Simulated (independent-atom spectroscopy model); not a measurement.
Calculated: angle-resolved photoelectron peak ratio of a uniform film on a substrate, with effective attenuation lengths from TPP-2M inelastic mean free paths (nominal band gaps) corrected for elastic scattering by the single-scattering albedo, Dirac-Hartree-Slater cross sections, magic-angle geometry in the dipole approximation. Angles are from the surface normal. Film MgO (3.57 g/cm³) on InP (4.81 g/cm³), photon energy 1253.6 eV, peaks O 1s (film) and In 3d5/2 (substrate).

Attenuation lengths: 1.60 nm for the film peak in the film, 1.76 nm for the substrate peak in the film and 1.61 nm in the substrate.

Question: The model is R = R∞·[1 − exp(−d/(L_f cos θ))]/exp(−d/(L_s cos θ)), with L_f and L_s the lengths of the film and substrate peaks in the film, and R∞ = 0.5842 the ratio of the two bulk signals. How thick is the film?

```
emission angle (°)  film/substrate ratio
                 0                 0.158
                10                 0.161
                20                 0.169
                30                 0.185
                40                 0.213
                45                 0.233
                50                 0.261
                55                 0.298
```

Answer: d = 0.39 nm. At normal emission 1 − exp(−d/L_f) = 0.217 and exp(−d/L_s) = 0.801, which gives R ≈ 0.158.
